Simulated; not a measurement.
ZnSnN$_{2}$ in space group R-3m (No. 166; Sn on 3a, Zn on 3b, N on 6c) at seven volumes, DFT-r²SCAN+D4 with PAW potentials, shape and atoms relaxed at each. One row is withheld.

| V (Å³/atom) | P (GPa) | gap on the k-mesh (eV) |
|---|---|---|
| 10.082 | 22.77 | 1.71 |
| 10.414 | 13.87 | 1.58 |
| 10.746 | 6.36 | 1.45 |
| 11.079 | 0.00 | 1.27 |
| 11.411 | -5.36 | 1.03 |
| 11.744 | -9.86 | 0.81 |
| 12.076 | ? | ? |

Question: Fit the shown pressures and predict the withheld one.

Answer: Third-order Birch–Murnaghan: P = (3/2)B₀(x^(7/2) − x^(5/2))[1 + (3/4)(B′ − 4)(x − 1)] with x = (V₀/V)^(2/3). Least squares on the six rows gives V₀ = 11.079 Å³/atom, B₀ = 193.9 GPa, B′ = 4.64. At V = 12.076, x = 0.9442 and P = -13.69 GPa. The run itself gave -13.65 GPa.

Question: Do the same for the gap.

Answer: A parabola in y = ln(V/V₀) gives E_g = 1.26 + (-6.6)y + (-20)y² eV; at y = 0.0862 that is 0.54 eV. The run gave 0.59 eV, so the parabola does not extrapolate well here; the band edges may move to other bands or k-points, which these rows alone do not show.

A made-up cell: these elements were put on the sites of a structure type; neither database checked (COD, Materials Project) lists it. Its standing as an ambient phase is unchecked. The r²SCAN+D4 relaxation kept the symmetry of its start; whether a distortion lowers the energy is not shown. Spin–orbit coupling is left out wherever it is not named.

Potentials: the later of the program's two PAW sets.
